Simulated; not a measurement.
Fe (diamond, Fd-3m) at seven volumes, the unnamed program at the PBE level (PAW), scaled uniformly. One row is withheld.

| V (Å³/atom) | P (GPa) |
|---|---|
| 13.161 | 18.11 |
| 13.595 | 11.06 |
| 14.029 | 5.08 |
| 14.463 | 0.01 |
| 14.897 | -4.30 |
| 15.331 | -7.95 |
| 15.765 | ? |

Fit the shown pressures and predict the withheld one.

P = (3/2)B₀(x^(7/2) − x^(5/2))[1 + (3/4)(B′ − 4)(x − 1)] with x = (V₀/V)^(2/3). Least squares on the six rows gives V₀ = 14.464 Å³/atom, B₀ = 155 GPa, B′ = 4.45. At V = 15.765, x = 0.9442 and P = -11.03 GPa. The run itself gave -11.04 GPa.

The start of the workflow was typed in or built on a structure type; neither database checked (COD, Materials Project) lists it. It is not the phase usual at ambient conditions (space group No. 229). The cell was relaxed with PBE under the symmetry of its start; whether a distortion lowers the energy is not shown. The workflow began spin-polarised and lost its moments. The volume moved by -23 % from the start of the relaxation.

Potentials: the later of the program's two PAW sets.
